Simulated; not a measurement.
Computed with DFT PBE+D3(BJ), scalar-relativistic, plane waves, PAW. All cells share a 420 eV cutoff and Γ-centred k meshes spaced at most about 0.3 Å⁻¹ (about 0.25 or finer for metals, 2π included). Spin is collinear.

These are static total energies at zero pressure.

Compare these two cells of PtF2, each relaxed at this level.

1. (parallel moments up to 1.3 μB)

Space group R-3m:H (No. 166). a = 3.530 Å, b = 3.530 Å, c = 12.470 Å, α = 90.00°, β = 90.00°, γ = 120.00°
```csv
atom,site,symmetry,x,y,z
Pt,3b,-3m,0.6667,0.3333,0.8333
F,6c,3m,0.0000,0.0000,0.7560
```

2. (parallel moments up to 0.4 μB)

Space group P3m1 (No. 156). a = 2.777 Å, b = 2.777 Å, c = 6.066 Å, α = 90.00°, β = 90.00°, γ = 120.00°
| atom | site | symmetry | x | y | z |
| --- | --- | --- | --- | --- | --- |
| Pt | 1a | 3m. | 0.0000 | 0.0000 | 0.6855 |
| F | 1a | 3m. | 0.0000 | 0.0000 | 0.9963 |
| F | 1b | 3m. | 0.3333 | 0.6667 | 0.4017 |

Task: Which would you expect to be lower, and how large is the difference?

Result: Cell 1 is lower, by 51 meV/atom. Cell 1 has the cadmium chloride type, space group R-3m (No. 166), 15.0 Å³/atom and a gap of 0.23 eV on its mesh; cell 2 has space group P3m1 (No. 156), 13.5 Å³/atom and no gap. Counting F atoms around Pt (those within 1.25 times the shortest such distance or 1.15 times the sum of covalent radii, 1.27 where that leaves under three; a plus sign parts nearer from farther groups), cell 1 has Pt 6 and cell 2 has Pt 1+3. In cell 1, Pt is surrounded by 6 F at 2.25 Å; around F lie 3 Pt at 2.25 Å. In cell 2, Pt has 1 F at 1.89 Å and 3 F at 2.35 Å; around F on its first site lie 1 Pt at 1.89 Å and 9 F at 2.78–2.94 Å; F on its second site has 3 Pt at 2.35 Å and 9 F at 2.78–2.94 Å. Both come from invented guesses.

These runs have no spin–orbit coupling, which can matter for Pt. Kohn–Sham gaps at this level usually fall short of measured ones. The magnetic state reached may not be the lowest. Cells relaxed within their symmetry can be saddle points. Some types were kept out of the candidates beforehand, so the set may lack a known form.
